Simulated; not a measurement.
LaBiS$_{2}$O in space group P4/nmm (No. 129; Pearson symbol tP10), plane-wave PAW LDA, all energies at zero smearing, with the estimated change up to a 700 eV cutoff added, with one set of potentials and settings (totals compare only within such a set). Cell of 10 atoms (2 La, 2 Bi, 4 S, 2 O): -40929.953 eV.

| element | reference phase | E (eV/atom) |
|---|---|---|
| La | P6_3/mmc, 4 atoms in the cell | -6076.3178 |
| Bi | R-3m, 2 atoms in the cell | -12087.8451 |
| S | Fddd, 32 atoms in the cell | -869.4936 |
| O | C2/m, 4 atoms in the cell, spin-polarised | -552.6597 |

Formation energy per atom, worked out: (-40929.953 − 2×(-6076.3178) − 2×(-12087.8451) − 4×(-869.4936) − 2×(-552.6597))/10 = -1.833 eV/atom (-177 kJ per mol of atoms), at 0 K, without zero-point energy or fitted corrections.

The workflow started from a Materials Project entry (that database holds measured and hypothetical structures alike); the Crystallography Open Database copy checked does not list it. Its standing as an ambient phase is unchecked. Symmetry was held in the LDA relaxation; phonons show weakly imaginary modes. A crystal of weakly bound layers computed without a dispersion correction: the cell and the soft elastic constants depend strongly on that. The references are the lowest solids computed at this level, not always the standard phases (solids in place of the gases). Scalar-relativistic: spin–orbit coupling is off unless named, which matters more the heavier the elements.

Potentials: the earlier of the program's two PAW sets. The files were generated under PBE; for other functionals the program regenerates the frozen cores, and for LDA and PBEsol the local potential too.
